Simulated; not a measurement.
**Pressure series of Ba2NCl (R-3m)**

```
CELL_PARAMETERS angstrom
2.05112 1.18421 7.62743
-2.05112 1.18421 7.62743
0.00000 -2.36843 7.62743
ATOMIC_POSITIONS crystal
Ba 0.23103 0.23103 0.23103
Ba 0.76897 0.76897 0.76897
N 0.50000 0.50000 0.50000
Cl 0.00000 0.00000 0.00000
```

This is the zero-pressure cell under r²SCAN. Cell and atoms are relaxed by PAW (default files of the program, cutoff 500 eV, stress met within about 0.05 GPa) at each pressure, in this structure whether or not another phase would take over; P is the pressure reached, less that of this cell (which was relaxed on a denser, smeared mesh). Levels come from r²SCAN, PAW on the program's default frozen-core files (fitted under PBE), scalar-relativistic; k mesh 6×6×6, fixed occupations, cutoff 500 eV. Conduction levels are in eV over the valence top (at F), at fixed fractional wave vectors.

```csv
P (GPa),V/V₀,c/a,F (oblique),L (oblique),T ∥ z
-2.00,1.0519,5.5628,1.379,1.893,2.897
0.00,1.0000,5.5780,1.264,1.848,2.881
2.01,0.9596,5.5979,1.159,1.800,2.860
4.00,0.9266,5.6357,1.070,1.746,2.853
7.01,0.8857,5.7011,0.951,1.663,2.844
10.01,?,?,?,?,?
15.01,0.8050,5.9349,0.720,1.442,2.864
```

Task: Fit the third-order Birch-Murnaghan equation to the rows shown.

Result: With f = [(V₀/V)^(2/3) − 1]/2, the normalised pressure F = P/[3f(1 + 2f)^(5/2)] is 43.7 GPa at f = -0.0166, 44.9 GPa at f = 0.0140, 45.1 GPa at f = 0.0261, 45.3 GPa at f = 0.0421, 44.8 GPa at f = 0.0778. The line F = B₀[1 + (3/2)(B′ − 4)f] gives B₀ = 44.4 GPa and B′ = 4.2.

Task: What are the volume deformation potentials and pressure coefficients of these levels at zero pressure?

Result: 

```
      level  dE/dlnV (eV)  dE/dP = −(dE/dlnV)/B₀ (meV/GPa)  mean slope up to 2.0 GPa (meV/GPa)
F (oblique)          2.42                            -54.5                               -52.2
L (oblique)          1.06                            -23.9                               -24.3
      T ∥ z          0.39                             -8.7                               -10.4
```

dE/dlnV is the slope of a cubic fit in ln V at V₀. The last column is read from two rows and shows how the slope bends with pressure. A level that another band crosses inside the range is left out of the tables.

Task: Fill the row at 10.01 GPa.

Result: The fits give V/V₀ = 0.8514 and F (oblique) = 0.850 eV. Computed: V/V₀ = 0.8518, c/a = 5.7793, F (oblique) = 0.850, L (oblique) = 1.578, T ∥ z = 2.844.

Caveats: the structure is a database entry and needn't be the stable phase; no other phase was computed; many crystals of this kind change structure within this range, and rows or crossings beyond such a change describe a metastable lattice; frozen-core PAW files fitted under PBE, their cores solved anew for the functional of the run; no spin-orbit coupling on heavy atoms; semilocal gaps are low, and the spacing of valleys can be off by tenths of an eV; levels are read at fixed fractional k, so an edge that moves off these points is missed.

Run times: 14 timed runs behind this (inputs of 4 atoms) took 15 s to 2.2 min of wall time each (median 44 s), on one thread of Arm Neoverse V1. Launch command: `dft run input.yaml --threads 1 --pin off --max-ram 3072MiB --backend cpu --events-out ev --progress --plain --runs-dir out`. The hosts were shared, and the program was a development build.
